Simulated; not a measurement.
A starting guess for Bi₂Te₃:

```xyz
5
Lattice="2.1846 1.2613 10.1410 -2.1846 1.2613 10.1410 0.0000 -2.5225 10.1410" Properties=species:S:1:pos:R:3 pbc="T T T"
Bi     0.0000     0.0000    12.1387
Bi     0.0000     0.0000    18.2842
Te     0.0000     0.0000     0.0000
Te     0.0000     0.0000     6.3280
Te     0.0000     0.0000    24.0950
```

### Question
What pressure and largest force component does DFT-PBE with PAW potentials find here?

### Answer
1.8 GPa and 0.47 eV/Å.

### Question
Cell and atoms are relaxed under the start's symmetry. What changes?

### Answer
The volume grows by 8.8 % and the energy changes by -24 meV/atom; space group R-3m. Structure at the end of this first relaxation, on a coarse k-mesh:
```xyz
5
Lattice="2.2238 1.2839 10.6515 -2.2238 1.2839 10.6515 0.0000 -2.5679 10.6515" Properties=species:S:1:pos:R:3 pbc="T T T"
Bi     0.0000     0.0000    12.7032
Bi     0.0000     0.0000    19.2515
Te     0.0000     0.0000     0.0000
Te     0.0000     0.0000     6.8759
Te     0.0000     0.0000    25.0788
```

The PBE relaxation kept the symmetry of its start. A crystal of weakly bound layers computed without a dispersion correction: the cell and the soft elastic constants depend strongly on that. Spin–orbit coupling is left out wherever it is not named.

Potentials: the later of the program's two PAW sets.
